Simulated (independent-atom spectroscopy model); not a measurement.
Angle-resolved photoemission from 1.3 nm B₄C on InP

Model calculation of the angle-resolved photoelectron peak ratio of a uniform film on a substrate, with effective attenuation lengths from TPP-2M inelastic mean free paths (nominal band gaps) corrected for elastic scattering by the single-scattering albedo, Dirac-Hartree-Slater cross sections, magic-angle geometry in the dipole approximation. Angles are from the surface normal. Film B₄C (2.51 g/cm³) on InP (4.81 g/cm³), photon energy 5414.7 eV, peaks B 1s (film) and In 2p3/2 (substrate).

Attenuation lengths: 9.51 nm for the film peak in the film, 3.64 nm for the substrate peak in the film and 2.98 nm in the substrate.

The ratio is R = R∞·[1 − exp(−d/(L_f cos θ))]/exp(−d/(L_s cos θ)), with L_f and L_s the first two lengths and R∞ = 0.04190 the ratio of the bulk signals, which holds the third.

| emission angle (°) | film/substrate ratio |
| --- | --- |
| 0 | 0.00765 |
| 10 | 0.00780 |
| 20 | 0.00830 |
| 30 | 0.00924 |
| 40 | 0.0109 |
| 45 | 0.0122 |
| 50 | 0.0140 |
| 55 | 0.0166 |
